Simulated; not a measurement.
The elements of this relaxed trial crystal are hidden behind letters.

```
lattice vectors (Å)
   7.1270   -2.3847    0.0000
   7.1270    2.3847    0.0000
   0.0000    0.0000    4.4485
fractional positions
X 0.3300 0.6700 0.2500
X 0.4789 0.9092 0.2500
X 0.0908 0.5211 0.2500
X 0.6700 0.3300 0.7500
X 0.9092 0.4789 0.7500
X 0.5211 0.0908 0.7500
Z 0.7164 0.0858 0.2500
Z 0.9142 0.2836 0.2500
Z 0.0858 0.7164 0.7500
Z 0.2836 0.9142 0.7500
```

All numbers below come from DFT PBE, scalar-relativistic, plane waves, PAW. Plane waves to 420 eV, an 8×8×8 mesh through Γ for the 10-atom cell and 0.10 eV Gaussian smearing; no spin polarisation.

```
Space group                               : Cmcm (No. 63)
Conventional cell                         : a = 14.254 Å, b = 4.769 Å, c = 4.448 Å
Volume per atom                           : 15.12 Å³
Density                                   : 10.76 g/cm³
Formation energy                          : +0.14 eV/atom
Gap on the 8×8×8 mesh of the 10-atom cell : 0 eV (a metal)
```

Energies are uncorrected and count from the elements' standard states at the same level.

Question: X is a d-block element of period 5 and Z is a d-block element of period 5. Which elements are they?

Answer: X = Mo, Z = Ru, so the formula is Mo3Ru2. Density times volume gives a mean mass of 10.76 × 15.12/1.6605 = 98.0 u per atom, and this set has 98.0 u. Around Mo on a site of symmetry m2m lie 8 Ru at 2.71–2.83 Å and 4 Mo at 2.75–2.77 Å; around Mo on a site of symmetry m lie 3 Ru at 2.62–2.65 Å, 7 Mo at 2.76–3.03 Å and 2 Ru at 2.87–2.95 Å; around Ru lie 9 Mo at 2.62–2.95 Å and 3 Ru at 2.82–2.84 Å. Other sets within the hints have nearly the same mass, so mass alone doesn't settle it; this one was computed.

A structure relaxed within its symmetry needn't be a true minimum.

Wall-clock times with 10 atoms in the input, where recorded: PBE single point (2 runs), 4 to 24 s each; PBE cell relaxation (2 runs), 61 s to 4.1 min each. They ran on 4 threads of Arm Neoverse V1. Launch command: `dft run input.yaml --threads 4 --pin off --max-ram 8192MiB --backend cpu --events-out ev --progress --plain --runs-dir out`. The times give a sense of scale, and aren't a controlled comparison. The hosts were shared, so the times are rough. The program was a development build.
